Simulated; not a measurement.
HfO₂ (rutile, space group No. 136) at seven volumes, HSE06 (plane waves, PAW), shape and atoms relaxed at each. One row is withheld.

```json
[
 {"V (Å³/atom)": "11.456", "P (GPa)": "25.70", "gap on the k-mesh (eV)": "6.03"},
 {"V (Å³/atom)": "11.833", "P (GPa)": "15.76", "gap on the k-mesh (eV)": "5.89"},
 {"V (Å³/atom)": "12.211", "P (GPa)": "7.26", "gap on the k-mesh (eV)": "5.76"},
 {"V (Å³/atom)": "12.589", "P (GPa)": "0.01", "gap on the k-mesh (eV)": "5.65"},
 {"V (Å³/atom)": "12.966", "P (GPa)": "?", "gap on the k-mesh (eV)": "?"},
 {"V (Å³/atom)": "13.344", "P (GPa)": "-11.33", "gap on the k-mesh (eV)": "5.48"},
 {"V (Å³/atom)": "13.722", "P (GPa)": "-15.64", "gap on the k-mesh (eV)": "5.42"}
]
```

Fit the shown pressures and predict the withheld one.

P = (3/2)B₀(x^(7/2) − x^(5/2))[1 + (3/4)(B′ − 4)(x − 1)] with x = (V₀/V)^(2/3). Least squares on the six rows gives V₀ = 12.591 Å³/atom, B₀ = 221 GPa, B′ = 4.45. At V = 12.966, x = 0.9806 and P = -6.08 GPa. The run itself gave -6.16 GPa.

Do the same for the gap.

A parabola in y = ln(V/V₀) gives E_g = 5.65 + (-3.3)y + (7)y² eV; at y = 0.0293 that is 5.56 eV. The run gave 5.55 eV.

Space group P4_2/mnm (rutile). The first step of the workflow began from a Materials Project structure, measured or hypothetical; the Crystallography Open Database copy checked does not list it. It is not the phase usual at ambient conditions (monoclinic, space group No. 14). The HSE06 relaxation kept the symmetry of its start; its stability against distortions is not shown here. The run is not spin-polarised. Scalar-relativistic: spin–orbit coupling is off unless named, which matters more the heavier the elements.

Potentials: the earlier of the program's two PAW sets. The files were generated under PBE; for other functionals the program regenerates the frozen cores, and for LDA and PBEsol the local potential too.
